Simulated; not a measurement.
Given:

TiPbO$_{3}$:
```cif
data_O3PbTi
_chemical_formula_sum 'Ti1 Pb1 O3'
_space_group_name_H-M_alt 'Pm-3m'
_space_group_IT_number 221
_space_group_name_Hall '-P 4 2 3'
_cell_length_a 3.91959
_cell_length_b 3.91959
_cell_length_c 3.91959
_cell_angle_alpha 90.000
_cell_angle_beta 90.000
_cell_angle_gamma 90.000
loop_
_atom_site_label
_atom_site_type_symbol
_atom_site_symmetry_multiplicity
_atom_site_Wyckoff_symbol
_atom_site_fract_x
_atom_site_fract_y
_atom_site_fract_z
_atom_site_occupancy
Ti1 Ti 1 b 0.50000 0.50000 0.50000 1
Pb1 Pb 1 a 0.00000 0.00000 0.00000 1
O1 O 3 c 0.00000 0.50000 0.50000 1
```

This is the PBEsol-relaxed structure.

**Question.** All from the unnamed program at the PBEsol level (PAW), unless another level is named. Estimate the Debye temperature from the elastic constants.

**Answer.** 498 K.

**Question.** Predict the elastic constants (relaxed ions, GPa).

**Answer.** C11 = 319, C12 = 127, C44 = 101.

**Question.** And the highest zone-centre frequency (without LO–TO term)?

**Answer.** 485 cm⁻¹.

This is a known high-temperature phase of the composition, computed here at zero pressure and temperature. Symmetry was held in the PBEsol relaxation. At this level the phase is dynamically unstable (imaginary phonons). The run is not spin-polarised. Scalar-relativistic: spin–orbit coupling is off unless named, which matters more the heavier the elements.

Potentials: the earlier of the program's two PAW sets. The files were generated under PBE; for other functionals the program regenerates the frozen cores, and for LDA and PBEsol the local potential too.
